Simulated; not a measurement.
Ge₂Rh in space group P6/mmm (No. 191; Rh on 1a, Ge on 2d) at seven volumes, plane-wave PAW PBE, shape and atoms relaxed at each. One row is withheld.

| V (Å³/atom) | P (GPa) |
|---|---|
| 14.885 | 13.02 |
| 15.376 | 8.01 |
| 15.866 | 3.79 |
| 16.357 | 0.21 |
| 16.848 | -2.86 |
| 17.338 | -5.46 |
| 17.829 | ? |

Problem. Fit the shown pressures and predict the withheld one.

Solution. P = (3/2)B₀(x^(7/2) − x^(5/2))[1 + (3/4)(B′ − 4)(x − 1)] with x = (V₀/V)^(2/3). Least squares on the six rows gives V₀ = 16.386 Å³/atom, B₀ = 109 GPa, B′ = 4.42. At V = 17.829, x = 0.9453 and P = -7.64 GPa. The run itself gave -7.65 GPa.

A made-up cell: these elements were put on the sites of a structure type; neither database checked (COD, Materials Project) lists it. Its standing as an ambient phase is unchecked. The cell keeps a stress of up to 0.3 GPa. The cell was relaxed with PBE under the symmetry of its start; its stability against distortions is not shown here. No spin polarisation was allowed.

Potentials: the later of the program's two PAW sets.
